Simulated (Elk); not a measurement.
# Turning relativity up and down in InAg

```xyz
2
Lattice="3.4648 0.0000 0.0000 0.0000 3.4648 0.0000 0.0000 0.0000 3.4648" Properties=species:S:1:pos:R:3 pbc="T T T"
In    1.7324    1.7324    1.7324
Ag    0.0000    0.0000    0.0000
```

The cell is Materials Project entry mp-1009018, used as a structure alone.

Computed with Elk 11.2.3 (with local patches); functional PBEsol, with spin–orbit coupling. Settings: a Γ-centred 9×9×9 k mesh, Fermi–Dirac smearing of 0.054 eV, R·Kmax = 7.5, lmax = 8, sphere radii In 2.69, Ag 2.69 bohr, no spin polarisation. Methods: all-electron APW+lo with Dirac cores.

Elk's basis wasn't converged run by run.

The speed of light is multiplied by the factor in the first column at a fixed cell: 100 is the non-relativistic limit, and factors under 1 make relativity stronger than in nature. Core levels are depths below the Fermi level (valence top where gapped).

| c/c0 | In 4s (eV) | In 3p splitting (eV) | sphere electrons − Z, In |
| --- | --- | --- | --- |
| 0.85 | 119.2 | 54.58 | ? |
| 1 | 115.4 | 38.06 | -1.459 |
| 1.15 | 113.2 | 28.16 | -1.476 |
| 1.3 | 111.7 | ? | -1.487 |
| 100 | 106.7 | 0.00 | -1.529 |

Question: Give the missing entry: row "1.3", column "In 3p splitting (eV)".

Answer: 21.72.

Question: Give the missing entry: row "0.85", column "sphere electrons − Z, In".

Answer: -1.430.

Question: How does the In 3p splitting scale with c?

Answer: From c/c0 = 0.85 to 1.3 it falls from 54.58 to 21.72 eV, a power of c^-2.17. First-order theory gives c^−2; the excess comes from higher orders in (Z/c)², which pull the p1/2 state in.

Time and hardware: 5 timed runs behind this (inputs of 2 atoms) took 2.2 to 3.3 min of wall time each (median 3 min), on one thread of Intel Xeon Platinum 8375C (Ice Lake). Launch command: `OMP_NUM_THREADS=1 elk`. The hosts were shared with other jobs, which can slow a run.
